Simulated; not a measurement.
The relaxed structure here is a generated cell of BP: the first start was made by placing the elements on the sites of a structure type, and the end was not matched to a known phase here, so it may be hypothetical. Known forms of BP include space group No. 216.

The end point of a relaxation of BP. Space group P4₂/mmc (No. 131). Calculation: PBE (plane waves to 420 eV, PAW, scalar-relativistic).

Space group P4₂/mmc (No. 131); a = b = 3.0017 Å, c = 5.2951 Å, α = β = γ = 90.00°

```json
[
 {"atom": "B", "site": "2c", "symmetry": "mmm.", "x": "0.0000", "y": "0.5000", "z": "0.0000"},
 {"atom": "P", "site": "2e", "symmetry": "-4m2", "x": "0.0000", "y": "0.0000", "z": "0.2500"}
]
```

For BP, the volume per atom comes out as 11.93 Å³, the band gap is zero (metallic) and the density of states at the Fermi level is about 0.33 states/eV/atom (0.05 eV Fermi–Dirac broadening, 15×15×9 k-mesh). The shortest distances comes out as B–P 2.00 Å; P–P 2.65 Å; B–B 3.00 Å and the k-mesh comes out as 15×15×9.

No spin polarisation in the result.

The run could not lose the symmetry of its start, so the end can be a saddle point.

All atoms sit on sites fixed by symmetry, so only the cell could relax.
